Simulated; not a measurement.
Ti$_{3}$AlC:
```
Ti3AlC
1.0
    4.13998     0.00000     0.00000
    0.00000     4.13998     0.00000
    0.00000     0.00000     4.13998
Ti Al C
3 1 1
Direct
  0.50000   0.50000   0.00000
  0.00000   0.50000   0.50000
  0.50000   0.00000   0.50000
  0.00000   0.00000   0.00000
  0.50000   0.50000   0.50000
```

Relaxed with PBEsol.

Problem. Decompose the optical modes at the zone centre into irreducible representations, and say which are infrared and Raman allowed.

Solution. Point group m-3m: Γ_opt = 3T1u + T2u. Infrared: T1u. Raman: none.

Problem. Assign frequencies (DFPT, plane-wave PAW PBEsol).

Solution. T1u 228, T1u 262, T2u 266, T1u 708 cm⁻¹.

Space group Pm-3m (anti-perovskite). The first step of the workflow began from a Materials Project structure, measured or hypothetical; the Crystallography Open Database copy checked does not list it. Whether it is the stable phase at ambient conditions was not checked. Symmetry was held in the PBEsol relaxation; of distortions, only those at the zone centre were tested. The run is not spin-polarised. As this level gives no gap, phonon frequencies hold no LO–TO term and depend on the k-mesh and smearing (Fermi–Dirac, 0.1 eV here).

Potentials: the earlier of the program's two PAW sets. The files were generated under PBE; for other functionals the program regenerates the frozen cores, and for LDA and PBEsol the local potential too.
